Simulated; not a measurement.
**Cu in Mn3ZnN**

Level of theory: DFT PBE+D3(BJ), scalar-relativistic, plane waves, PAW.

Settings: cutoff 420 eV, Γ-centred mesh 8×8×8 on the computed 5-atom cell, Gaussian smearing of 0.10 eV; collinear spin from starting moments 1.3 1.3 1.3 0 0 μB for the host; each changed cell takes a mesh and smearing chosen by its own gap and starts from the host's moments or customary ones, or runs without spin. Cells and atoms are relaxed to the nearest stationary point that keeps the symmetry of their start (forces under 0.02 to 0.04 eV/Å, stress under 0.1 to 0.2 GPa); energies are at zero smearing, without zero-point or thermal terms.

Relaxed host (gap on the mesh 0 eV):

```
CELL_PARAMETERS angstrom
3.74862 0.00000 0.00000
0.00000 3.74862 0.00000
0.00000 0.00000 3.74862
ATOMIC_POSITIONS crystal
Mn 0.00000 0.50000 0.50000
Mn 0.50000 0.00000 0.50000
Mn 0.50000 0.50000 0.00000
Zn 0.00000 0.00000 0.00000
N 0.50000 0.50000 0.50000
```

Cases: (1) 3 Cu in a 1×1×1 repeat of the cell, at (0.000 0.000 0.500), (0.500 0.000 0.000), (0.000 0.500 0.000) in fractions of that repeat, 1.87 Å from the nearest atom of the relaxed host.

Q: Give the energy per Cu taken from Cu metal (negative: uptake is favourable), the mean voltage, the swelling and the final surroundings.

A:
| case | formula | energy per Cu (eV) | mean voltage (V) | ΔV (%) | principal strains (%) | nearest host atoms of the first Cu | gap (eV) | moment (μB/cell) |
| --- | --- | --- | --- | --- | --- | --- | --- | --- |
| 1 | Mn3ZnCu3N | 2.42 | -2.42 | +99.5 | +25.9 +25.9 +25.9 | 6 (MnZn) from 2.36 Å | 0 | 10.1 |

Each ion keeps what symmetry its start has, so a lower place off a symmetric site can be missed, above all for H. A semilocal functional without a U can close the gap of a host with open d shells.

Voltages count 1 electron per Cu and hold for the ions inside the host, not for its break-up into other phases.

Relaxed structure of case 1:

```cif
data_structure
_symmetry_space_group_name_H-M 'Pm-3m'
_symmetry_Int_Tables_number 221
_cell_length_a 4.7189
_cell_length_b 4.7189
_cell_length_c 4.7189
_cell_angle_alpha 90.000
_cell_angle_beta 90.000
_cell_angle_gamma 90.000
_cell_volume 105.08
loop_
_atom_site_label
_atom_site_type_symbol
_atom_site_symmetry_multiplicity
_atom_site_Wyckoff_symbol
_atom_site_fract_x
_atom_site_fract_y
_atom_site_fract_z
_atom_site_occupancy
Mn1 Mn 3 c 0.00000 0.50000 0.50000 1
Zn1 Zn 1 a 0.00000 0.00000 0.00000 1
N1 N 1 b 0.50000 0.50000 0.50000 1
Cu1 Cu 3 d 0.00000 0.00000 0.50000 1
```

The state reached may not be the lowest one. The program reads another magnetic order as possibly lower. Moments started parallel, and an antiferromagnetic order may lie lower. An atom lies near a switch of its D3 coefficient C6 between reference coordination numbers, so the dispersion energy changes steeply there and can make or shift the minimum. In Mn3ZnCu3N a bond of the host changes by more than 0.6 Å or the volume by a third: the framework has rearranged or swollen or shrunk strongly, and the figure may no longer describe a topotactic step.

Cost: 2 runs of about 1.5 core-minutes in all, on Arm Neoverse V2 (shared hosts).